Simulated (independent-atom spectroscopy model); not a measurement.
**NdCuO₂: ion backscattering**

Material: NdCuO₂, density 5.861 g/cm³ (from a cell in the Crystallography Open Database). Calculated for a thin film: kinematic factor at the mean atomic weight, Rutherford cross section in the laboratory frame with L'Ecuyer screening, area = atoms × cross section. Energy loss, isotope splitting and nuclear resonances are left out, resolution is ideal, and atoms about as light as the ion give no peak.

Input settings:

```yaml
task: "rbs"
elements: ["Nd", "Cu", "O"]
counts: [1, 1, 2]
density: 5.861   # g/cm^3
ion: "He"
ion_energy: 2.0   # MeV
scattering_angle: 120   # deg
```

Conditions: 2 MeV ⁴He ions, scattering angle 120°.

```tsv
energy (keV)	assignment	relative intensity	kinematic factor	cross section (b/sr)
927	O	3.3	0.4635	0.137
1655	Cu	23.4	0.8276	1.92
1840	Nd	100.0	0.9201	8.19
```

Problem. How do the shares of the listed intensity compare with the atomic fractions?

Solution. Nd: 78.9 % of the intensity, 25.0 % of the atoms; Cu: 18.5 % of the intensity, 25.0 % of the atoms; O: 2.6 % of the intensity, 50.0 % of the atoms. The Rutherford cross section grows roughly as Z².
